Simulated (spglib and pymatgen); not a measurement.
MnSb structure problem

A powder of MnSb is hexagonal.

Simulated powder pattern, Cu Kα, λ = 1.54184 Å (kinematic, ideal powder, no thermal factors, no anomalous dispersion; the 18 strongest lines at most, above 1 %, up to 2θ = 90°):

```csv
2θ (°),I/Imax (%)
29.23,100
30.90,5.4
39.99,53
43.58,47
53.34,18
53.93,18
54.37,7.0
60.62,14
64.39,4.7
71.25,15
71.75,7.4
77.58,14
80.02,7.4
80.98,14
87.84,8.9
88.20,2.0
88.79,4.4
```

Problem. Assign Miller indices and find the cell.

Solution. Centring P, a = b = 4.154 Å, c = 5.788 Å, α = β = 90.00°, γ = 120.00°. Lines: 29.23° (1 0 -1 1), 30.90° (0002), 39.99° (1 0 -1 2), 43.58° (1 1 -2 0), 53.34° (2 0 -2 1), 53.93° (1 0 -1 3), 54.37° (1 1 -2 2), 60.62° (2 0 -2 2), 64.39° (0004), 71.25° (2 1 -3 1), 71.75° (2 0 -2 3), 77.58° (2 1 -3 2), 80.02° (3 0 -3 0), 80.98° (1 1 -2 4), 87.84° (2 1 -3 3), 88.20° (3 0 -3 2), 88.79° (1 0 -1 5). The structure behind the pattern has space group P6₃/mmc (No. 194); the lines alone need not fix it.

Structure: Materials Project mp-786, relaxed with DFT. Analysis: spglib and pymatgen, 0.01 Å.
